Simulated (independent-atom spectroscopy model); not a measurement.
**X-ray reflectivity of La / WS₂ / Sc / SiC**

Calculated: specular X-ray reflectivity by Parratt recursion with Névot-Croce roughness and Henke factors; no beam divergence or background; θ is the grazing angle of incidence, not 2θ. Photon energy 10000 eV; layers from the top.

```
layer  density (g/cm³)  thickness (nm)  roughness of its top (nm)
   La             5.54            47.5                       0.92
  WS₂             6.38            34.6                       0.33
   Sc             2.87            13.3                       0.59
  SiC             3.21       substrate                        0.3
```

```tsv
θ (°)	log₁₀ R
0.06	-0.03
0.07	-0.03
0.08	-0.04
0.09	-0.04
0.1	-0.05
0.11	-0.05
0.12	-0.06
0.13	-0.07
0.14	-0.07
0.15	-0.08
0.16	-0.09
0.17	-0.10
0.18	-0.11
0.19	-0.13
0.2	-0.14
0.21	-0.17
0.22	-0.20
0.23	-0.24
0.24	-0.32
0.25	-0.44
0.26	-0.60
0.27	-0.79
0.28	-0.91
0.29	-1.01
0.3	-1.17
0.31	-1.32
0.32	-1.28
0.33	-1.46
0.34	-1.53
0.35	-1.57
0.36	-1.82
0.37	-1.77
0.38	-1.67
0.39	-1.93
0.4	-2.10
0.41	-1.93
0.42	-2.11
0.43	-2.34
0.44	-2.05
0.45	-2.07
0.46	-2.52
0.47	-2.53
0.48	-2.28
0.49	-2.45
0.5	-2.70
0.51	-2.48
0.52	-2.45
0.53	-2.77
0.54	-3.05
0.55	-2.73
0.56	-2.64
0.57	-2.84
0.58	-3.09
0.59	-2.92
0.6	-2.87
0.61	-3.21
0.62	-3.45
0.63	-2.95
0.64	-2.86
0.65	-3.24
```

The reflectivity stays below one half from 0.24° on. Away from its ends the grid shows 9 minima deeper than 0.02 in log₁₀ R, and log₁₀ R is -3.2 at 0.65°. Above the critical angle this step would barely resolve the fastest fringes.
